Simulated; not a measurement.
Problem. CoP in space group Pnma (No. 62; Co on 4c, P on 4c) is relaxed with plane-wave PAW PBEsol. What lattice parameters of the conventional cell result?

Solution. a = 5.003 Å, b = 3.232 Å, c = 5.468 Å.

Problem. Give the free coordinates with the occupied sites.

Solution. In one choice of origin and axes:

```json
[
 {"atom": "Co", "site": "4c", "symmetry": ".m.", "x": "0.0017", "y": "0.2500", "z": "0.8046"},
 {"atom": "P", "site": "4c", "symmetry": ".m.", "x": "0.1901", "y": "0.2500", "z": "0.4173"}
]
```

Problem. Is it a metal or does it have a gap at this level?

Solution. No gap at this level.

The first step of the workflow began from a Materials Project structure, measured or hypothetical; the Crystallography Open Database files this formula in space group No. 62, but the cells were not matched. Whether it is the stable phase at ambient conditions was not checked. The cell was relaxed with PBEsol under the symmetry of its start; its stability against distortions is not shown here. No spin polarisation was allowed.

Potentials: the later of the program's two PAW sets.
